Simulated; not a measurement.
Ge₂H:
```
CELL_PARAMETERS angstrom
      4.05767     0.00000     0.00000
     -2.02883     3.51404     0.00000
      0.00000     0.00000    41.00000
ATOMIC_POSITIONS crystal
  Ge 0.00000 0.00000 0.45028
  Ge 0.33333 0.66667 0.46964
  Ge 0.33333 0.66667 0.53036
  Ge 0.00000 0.00000 0.54972
  H  0.00000 0.00000 0.41232
  H  0.00000 0.00000 0.58768
```
Free-standing layer in the xy plane with vacuum along z and no interaction between images.

Relaxed with PBE. Special points in fractions of this cell's reciprocal vectors: Γ (0.000, 0.000, 0.000); M (0.500, 0.000, 0.000); K (0.333, 0.333, 0.000).

**Question.** List the band energies nearest the valence-band maximum at these points for PBE in a plane-wave PAW code.

**Answer.** In eV from the valence-band maximum; about four levels below and three above (degenerate sets whole), none deeper than 8.9 eV; points with the same levels are listed once.

| k | below | above |
|---|---|---|
| Γ | -0.81 -0.81 0.00 0.00 | 0.41 0.91 3.12 |
| M | -3.31 -2.31 -2.23 -1.49 | 1.10 1.51 2.95 |
| K | -3.93 -3.18 -3.10 -2.19 | 2.87 3.02 3.25 |

Space group P-6m2 (lonsdaleite (111) sheet of 2 bilayers). The layer was typed in or built on a layer type; whether it exists free-standing was not checked. Symmetry was held in the PBE relaxation; its stability against distortions is not shown here. Scalar-relativistic: spin–orbit coupling is off unless named, which matters more the heavier the elements.

Potentials: the later of the program's two PAW sets.
